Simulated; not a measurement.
One crystal and one scan (scan of one atom of the cell) at two levels, PBE (plane waves to 420 eV, PAW, scalar-relativistic) and PBEsol (plane waves to 420 eV, PAW, scalar-relativistic), each from its own relaxed cell and on its own mesh. The cell shown is that of PBE.

Starting cell, CrCuO$_{2}$ (delafossite type, space group R-3m):

```xyz
4
Lattice="1.5064 0.8697 5.7039 -1.5064 0.8697 5.7039 0.0000 -1.7394 5.7039" Properties=species:S:1:pos:R:3 pbc="T T T"
Cu     0.0000     0.0000     0.0000
Cr     0.0000     0.0000     8.5559
O      0.0000     0.0000     1.8556
O      0.0000     0.0000    15.2562
```

In this cell atom 1 (Cu, nearest neighbour O at 1.856 Å; its periodic images, 3.0 Å or more away, move with it) is moved by s towards the nearest neighbour, unit vector (0.000, 0.000, 1.000); all other atoms and the cell stay fixed.

E stands for the smeared free energy. CrCuO2 is run spin-polarised and with no Hubbard U. CrCuO2 was relaxed with its symmetry unable to fall. Relaxed CrCuO2 ends ferromagnetic. The magnetic order is the one the run started from; other orders were not tried. (PBE) Relaxed CrCuO2 ends ferromagnetic. (PBEsol) Left out: 2 of 11 points, with atoms too close for the PAW data. (PBEsol) Relaxed CrCuO2 ends ferromagnetic. Percentages come from the unrounded values.

Results of PBE:

| Property | Value |
|---|---|
| Lattice constant a (Å) | 3.013 |
| Lattice constant c (Å) | 17.11 |
| Relaxed volume (Å³/atom) | 11.21 |
| Force constant k = d²E/ds² at s = 0 (finite differences) (eV/Å²) | 23.76 |
| Shape of the curve | a single well with its minimum at or next to zero displacement |

Problem. Estimate the PBEsol values.

Solution. 
```csv
quantity,PBEsol,PBE − PBEsol
Lattice constant a (Å),2.964,+0.049 (+1.7 %)
Lattice constant c (Å),16.92,+0.19 (+1.1 %)
Relaxed volume (Å³/atom),10.73,+0.48 (+4.5 %)
Force constant k = d²E/ds² at s = 0 (finite differences) (eV/Å²),26.42,-2.66 (-10 %)
```

PBE gives the higher value for: lattice constant a; lattice constant c; relaxed volume. PBE gives the lower value for: force constant k = d²E/ds² at s = 0. Both give the same shape of the curve: a single well with its minimum at or next to zero displacement. Neither level is exact: the differences show how much the result hangs on the functional.

(For displaced atoms, the force is minus the slope of the energy, and its curvature is a force constant, which sets phonon frequencies.)
